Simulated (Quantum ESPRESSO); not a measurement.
## Al3GaP2SeC (input and log of a self-consistent run)

Simulated, not a measurement. The program is pw.x of Quantum ESPRESSO 7.5 (plane-wave density functional theory). The cell is made up: 8 atoms on a zincblende/diamond lattice, with randomly drawn elements, strain and displacements, not relaxed. PseudoDojo standard norm-conserving files (v0.5 for PBE, v0.4.1 for LDA and PBEsol) set the functional; there is no spin polarisation, spin-orbit coupling or dispersion term, and the masses in the input are unused placeholders.

Input:

```
&control calculation='scf', pseudo_dir='./dojo.nc.sr.pbe.v0_5.standard.upf', outdir='./o', disk_io='low', tprnfor=.true., tstress=.true. /
&system ibrav=0, nat=8, ntyp=5, nbnd=32, ecutwfc=107.82251126, nosym=.true., tot_charge=0,
 occupations='smearing', smearing='fd', degauss=0.0018374661
/
&electrons conv_thr=7.350e-09, electron_maxstep=60, /
ATOMIC_SPECIES
Al 1.0 Al.upf
C 1.0 C.upf
Ga 1.0 Ga.upf
P 1.0 P.upf
Se 1.0 Se.upf
CELL_PARAMETERS angstrom
5.4806 -0.014 0.105
-0.014 5.3161 0.0039
0.104 0.0039 5.3494
ATOMIC_POSITIONS angstrom
Al -0.0025 -0.0021 -0.0265
Al -0.0217 2.6531 2.6782
Ga 2.7763 -0.1043 2.8209
Al 2.7653 2.6265 0.0594
P 1.4114 1.3392 1.258
Se 1.4713 3.9627 4.0141
C 4.1718 1.2573 4.1006
P 4.1547 3.8879 1.4799
K_POINTS automatic
6 6 6 1 1 1
```

The log is shortened where brackets say so; the opening notice, blank lines, dates and the lines on written files are dropped, and the path of the files is cut. It prints rydbergs, bohrs and kilobars, and counts compression as positive stress. With no partly filled state, the Fermi energy that it prints is only some level between the filled and the empty states on the mesh, and need not lie in the true gap.

```
     Program PWSCF v.7.5
     Parallel version (MPI & OpenMP), running on       4 processor cores
     Number of MPI processes:                 4
     Threads/MPI process:                     1
     [start-up lines left out]
     bravais-lattice index     =            0
     lattice parameter (alat)  =      10.3588  a.u.
     unit-cell volume          =    1051.3757 (a.u.)^3
     number of atoms/cell      =            8
     number of atomic types    =            5
     number of electrons       =        52.00
     number of Kohn-Sham states=           32
     kinetic-energy cutoff     =     107.8225  Ry
     charge density cutoff     =     431.2900  Ry
     scf convergence threshold =      7.3E-09
     mixing beta               =       0.7000
     number of iterations used =            8  plain     mixing
     Exchange-correlation= PBE
                           (   1   4   3   4   0   0   0)
     [axes and pseudopotential details left out]
   Cartesian axes
     site n.     atom                  positions (alat units)
         1        Al     tau(   1) = (  -0.0004561  -0.0003831  -0.0048343  )
         2        Al     tau(   2) = (  -0.0039587   0.4839989   0.4885779  )
         3        Ga     tau(   3) = (   0.5064740  -0.0190272   0.5146103  )
         4        Al     tau(   4) = (   0.5044673   0.4791464   0.0108362  )
         5        P      tau(   5) = (   0.2574785   0.2443072   0.2294940  )
         6        Se     tau(   6) = (   0.2684059   0.7229063   0.7322830  )
         7        C      tau(   7) = (   0.7610519   0.2293664   0.7480630  )
         8        P      tau(   8) = (   0.7579324   0.7092607   0.2699748  )
     number of k points=   108  Fermi-Dirac smearing, width (Ry)=  0.0018
     Number of k-points >= 100: set verbosity='high' to print them.
     Dense  grid:   158993 G-vectors     FFT dimensions: (  72,  72,  72)
     Estimated max dynamical RAM per process >     470.97 MB
     Estimated total dynamical RAM >       1.73 GB
     Initial potential from superposition of free atoms
     starting charge      51.9896, renormalised to      52.0000
     Starting wfcs are   42 randomized atomic wfcs
     total cpu time spent up to now is        6.7 secs
     per-process dynamical memory:   391.2 Mb
     Self-consistent Calculation
     iteration #  1     ecut=   107.82 Ry     beta= 0.70
     Davidson diagonalization with overlap
     ethr =  1.00E-02,  avg # of iterations =  3.9
     total cpu time spent up to now is       21.0 secs
     total energy              =    -448.51144737 Ry
     estimated scf accuracy    <       1.11025738 Ry
     iteration #  2     ecut=   107.82 Ry     beta= 0.70
     Davidson diagonalization with overlap
     ethr =  2.14E-03,  avg # of iterations =  6.1
     total cpu time spent up to now is       35.7 secs
     total energy              =    -448.34272353 Ry
     estimated scf accuracy    <       4.03349844 Ry
     iteration #  3     ecut=   107.82 Ry     beta= 0.70
     Davidson diagonalization with overlap
     ethr =  2.14E-03,  avg # of iterations =  5.0
     total cpu time spent up to now is       49.4 secs
     total energy              =    -449.06921565 Ry
     estimated scf accuracy    <       0.08639481 Ry
     iteration #  4     ecut=   107.82 Ry     beta= 0.70
     Davidson diagonalization with overlap
     ethr =  1.66E-04,  avg # of iterations =  5.3
     total cpu time spent up to now is       62.8 secs
     total energy              =    -449.07471652 Ry
     estimated scf accuracy    <       0.01592356 Ry
     iteration #  5     ecut=   107.82 Ry     beta= 0.70
     Davidson diagonalization with overlap
     ethr =  3.06E-05,  avg # of iterations =  7.2
     total cpu time spent up to now is       78.1 secs
     total energy              =    -449.07778775 Ry
     estimated scf accuracy    <       0.00143531 Ry
     [iterations 6 to 7 left out]
     iteration #  8     ecut=   107.82 Ry     beta= 0.70
     Davidson diagonalization with overlap
     ethr =  3.56E-08,  avg # of iterations =  5.0
     total cpu time spent up to now is      119.2 secs
     total energy              =    -449.07813316 Ry
     estimated scf accuracy    <       0.00000805 Ry
     iteration #  9     ecut=   107.82 Ry     beta= 0.70
     Davidson diagonalization with overlap
     ethr =  1.55E-08,  avg # of iterations =  3.0
     total cpu time spent up to now is      130.2 secs
     total energy              =    -449.07813491 Ry
     estimated scf accuracy    <       0.00000029 Ry
     iteration # 10     ecut=   107.82 Ry     beta= 0.70
     Davidson diagonalization with overlap
     ethr =  5.53E-10,  avg # of iterations =  4.9
     total cpu time spent up to now is      143.7 secs
     total energy              =    -449.07813488 Ry
     estimated scf accuracy    <       0.00000047 Ry
     iteration # 11     ecut=   107.82 Ry     beta= 0.70
     Davidson diagonalization with overlap
     ethr =  5.53E-10,  avg # of iterations =  3.0
     total cpu time spent up to now is      154.5 secs
     total energy              =    -449.07813495 Ry
     estimated scf accuracy    <          8.2E-09 Ry
     iteration # 12     ecut=   107.82 Ry     beta= 0.70
     Davidson diagonalization with overlap
     ethr =  1.57E-11,  avg # of iterations =  5.0
     total cpu time spent up to now is      168.1 secs
     End of self-consistent calculation
     Number of k-points >= 100: set verbosity='high' to print the bands.
     the Fermi energy is     7.1561 ev
!    total energy              =    -449.07813495 Ry
     estimated scf accuracy    <          3.1E-09 Ry
     smearing contrib. (-TS)   =      -0.00000000 Ry
     internal energy E=F+TS    =    -449.07813495 Ry
     The total energy is F=E-TS. E is the sum of the following terms:
     one-electron contribution =    -293.49064039 Ry
     hartree contribution      =     170.07602377 Ry
     xc contribution           =    -109.18951187 Ry
     ewald contribution        =    -216.47400645 Ry
     convergence has been achieved in  12 iterations
     Forces acting on atoms (cartesian axes, Ry/au):
     atom    1 type  1   force =    -0.11202721    0.09687265   -0.01969148
     atom    2 type  1   force =    -0.05738424   -0.13999796    0.04538393
     atom    3 type  3   force =     0.15168369    0.18315737   -0.06116621
     atom    4 type  1   force =     0.12275961   -0.08441761   -0.05287765
     atom    5 type  4   force =    -0.02424110   -0.03270771    0.06107773
     atom    6 type  5   force =    -0.07041184   -0.07750493    0.05756252
     atom    7 type  2   force =     0.00964211    0.01807042    0.00883968
     atom    8 type  4   force =    -0.02002102    0.03652779   -0.03912852
     Total force =     0.394959     Total SCF correction =     0.000167
     Computing stress (Cartesian axis) and pressure
          total   stress  (Ry/bohr**3)                   (kbar)     P=       19.27
   0.00009414   0.00018380  -0.00026591           13.85       27.04      -39.12
   0.00018380   0.00012724  -0.00019145           27.04       18.72      -28.16
  -0.00026591  -0.00019145   0.00017171          -39.12      -28.16       25.26
     init_run     :      6.31s CPU      6.58s WALL (       1 calls)
     electrons    :    160.93s CPU    161.42s WALL (       1 calls)
     forces       :      2.24s CPU      2.25s WALL (       1 calls)
     stress       :      8.30s CPU      8.54s WALL (       1 calls)
     [timing details left out]
     PWSCF        :   2m57.99s CPU   2m59.06s WALL
     JOB DONE.
```

In other units: free energy -6110.019 eV for the cell, pressure 1.93 GPa, largest force component 4.709 eV/Å. This run is the check on a run of the same cell at 1170 eV and a 4 x 4 x 4 mesh: rerunning at 1467 eV and a 6 x 6 x 6 mesh moved values by no more than 0.007 eV in energy, 0.02 GPa in stress and 0.003 eV/Å in force.